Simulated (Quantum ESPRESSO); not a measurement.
Si4Ge3, a curve over one atom's position

A calculation, not a measurement. The program is pw.x of Quantum ESPRESSO 7.5 (plane-wave density functional theory). The cell is made up: 7 atoms on a zincblende/diamond lattice with one site empty, with randomly drawn elements, strain and displacements, not relaxed. PseudoDojo standard norm-conserving files (v0.5 for PBE, v0.4.1 for LDA and PBEsol) set the functional; there is no spin polarisation, spin-orbit coupling or dispersion term, and the masses in the input are unused placeholders. A spin-polarised start on this cell or one of its family kept no moment.

Seven runs move atom 2 (Si, counted in the order of the input) along y and keep all else fixed.

Input of the run at +0.0138:

```
&control calculation='scf', pseudo_dir='./dojo.nc.sr.pbe.v0_5.standard.upf', outdir='./o', disk_io='low', tprnfor=.true., tstress=.true. /
&system ibrav=0, nat=7, ntyp=2, nbnd=39, ecutwfc=77.98206166, nosym=.true., tot_charge=0,
 occupations='smearing', smearing='fd', degauss=0.0073498644
/
&electrons conv_thr=7.350e-09, electron_maxstep=60, /
ATOMIC_SPECIES
Ge 1.0 Ge.upf
Si 1.0 Si.upf
CELL_PARAMETERS angstrom
5.4043 0.0262 0.0439
0.0262 5.4373 -0.0073
0.0439 -0.0073 5.509
ATOMIC_POSITIONS angstrom
Si -0.0054 2.6512 2.6076
Si 2.8447 -0.0198 2.6458
Ge 2.6381 2.7825 0.0285
Si 1.3793 1.2234 1.477
Si 1.4412 4.14 4.0573
Ge 4.0084 1.3202 4.0939
Ge 4.0561 4.1373 1.6442
K_POINTS automatic
6 6 6 1 1 1
```

| shift of atom 2 along y (Å) | free energy less that of the input shown (eV) | Fx on atom 2 (eV/Å) | Fy on atom 2 (eV/Å) | Fz on atom 2 (eV/Å) | pressure (GPa) | iterations |
| --- | --- | --- | --- | --- | --- | --- |
| -0.1065 | 0.4968 | -5.523 | 5.375 | 4.694 | 6.48 | 10 |
| -0.0803 | 0.3630 | -5.153 | 4.834 | 4.401 | 6.24 | 10 |
| -0.0389 | 0.1807 | -4.602 | 3.975 | 3.961 | 5.90 | 10 |
| -0.0245 | 0.1256 | -4.420 | 3.676 | 3.816 | 5.80 | 10 |
| +0.0138 | 0.0000 | -3.959 | 2.884 | 3.444 | 5.56 | 10 |
| +0.0666 | -0.1237 | -3.377 | 1.806 | 2.969 | 5.32 | 10 |
| +0.1085 | -0.1818 | -2.955 | 0.969 | 2.620 | 5.19 | 10 |

A cubic fit gives dFy/dy = -20.67 eV/Å² at zero shift. Across the table the free energy follows the integral of the force to within 0.1 meV. A rerun of one of the cells at 1347 eV and a 8 x 8 x 8 mesh moved values by no more than 0.006 eV in energy, 0.02 GPa in stress and 0.006 eV/Å in force.